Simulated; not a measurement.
**AcAs (rocksalt structure)**

The computed numbers are results of r²SCAN, scalar-relativistic (no spin polarisation) in a plane-wave PAW code at 600 eV, Γ-centred 10×10×10 mesh, 0.05 eV Gaussian smearing; PAW files: the program's generated set soft_2.

```
Ac As
1.0
     0.00000    3.22124    3.22124
     3.22124    0.00000    3.22124
     3.22124    3.22124    0.00000
Ac As
1 1
Cartesian
  3.2212 3.2212 3.2212
  0.0000 0.0000 0.0000
```

This is a trial structure made by placing the elements on a prototype's sites, so it needn't be the stable form.

The run above is the reference. The same cell was run again with other input settings; several of them aren't fit for production, so the rows show the settings' effect and aren't properties of the material.

```tsv
keys changed	outcome	ΔE (meV/atom)	P (GPa)	gap on the mesh (eV)	cell moment (μB)	largest force component (eV/Å)	SCF iterations	rough core-seconds	new warnings
none (reference)	converged	0.0	0.0	0.34	–	0.000	–	–	–
basis.ecutwfc: 600 → "200 eV"; scf.lower_state_search: "full"; kpoints.mp_grid.grid: [10, 10, 10] → [7, 7, 7]	converged	41542.2	-9.4	0.36	–	0.000	10	70	cutoff below recommended
basis.ecutwfc: 600 → "350 eV"; hamiltonian.hubbard: {"sites": [{"species": "Ac", "l": "f", "u_eff": 6.0}], "double_counting": "fll"}	converged	–	2.1	metal	–	0.000	8	10	cutoff below recommended; filled band counts differ across k points
scf.n_extra_bands: 8; scf.mixing.preconditioner: "none"	converged	0.0	0.0	0.34	–	0.000	8	19	–
basis.ecutrho_ratio: 5 → 9; accuracy: "high"	converged	0.0	0.0	0.34	–	0.000	10	40	–
```

These changes also left energy (to 0.1 meV/atom), pressure, gap, moment and forces as in the reference: scf.eigensolver.kind: "davidson" | accuracy: "medium".

ΔE is the energy with the smearing extrapolated to zero. It is left out where the change alters the Hamiltonian or the spin treatment. The varied runs start from atomic densities (corrected by the program's trained start where that serves), with the default search for lower states unless a row changes it.

(1) What happens with these changes: hamiltonian.dispersion: "d3bjatm"; accuracy: "medium"?

Answer:

(1) outcome converged, P (GPa) -1.4, gap on the mesh (eV) 0.34, largest force component (eV/Å) 0.000, SCF iterations 8, rough core-seconds 19.

Changing scf.eigensolver.kind only steers the path to self-consistency, so the energy stays within 0.5 meV/atom.

The pair part of a dispersion correction pulls inward (a three-body part mostly pushes out), and in metals and ionic crystals with large ions it often overbinds.

1 further run (cut off, refused for memory, with changed atoms or starts, or in doubt) is left out.

Of the reference: These numbers lack spin–orbit coupling.

Hardware used for the timed runs behind this: 2 threads of Arm Neoverse V1. The hosts were shared with other jobs. The program was a development build.
